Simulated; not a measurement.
AlN (wurtzite, P6_3mc) at seven volumes, r²SCAN (plane waves, PAW), shape and atoms relaxed at each. One row is withheld.

```tsv
V (Å³/atom)	P (GPa)	gap on the k-mesh (eV)
9.467	23.65	5.71
9.779	14.61	5.43
10.091	6.79	5.15
10.403	0.01	4.88
10.715	?	?
11.027	-10.95	4.37
11.339	-15.34	4.13
```

### Question
Fit the shown pressures and predict the withheld one.

### Answer
P = (3/2)B₀(x^(7/2) − x^(5/2))[1 + (3/4)(B′ − 4)(x − 1)] with x = (V₀/V)^(2/3). Least squares on the six rows gives V₀ = 10.404 Å³/atom, B₀ = 210 GPa, B′ = 3.78. At V = 10.715, x = 0.9806 and P = -5.85 GPa. The run itself gave -5.87 GPa.

### Question
Do the same for the gap.

### Answer
A parabola in y = ln(V/V₀) gives E_g = 4.88 + (-8.8)y + (0)y² eV; at y = 0.0295 that is 4.62 eV. The run gave 4.62 eV.

The cell was relaxed with r²SCAN under the symmetry of its start; phonons on a q-mesh show no instability.

Potentials: the later of the program's two PAW sets.
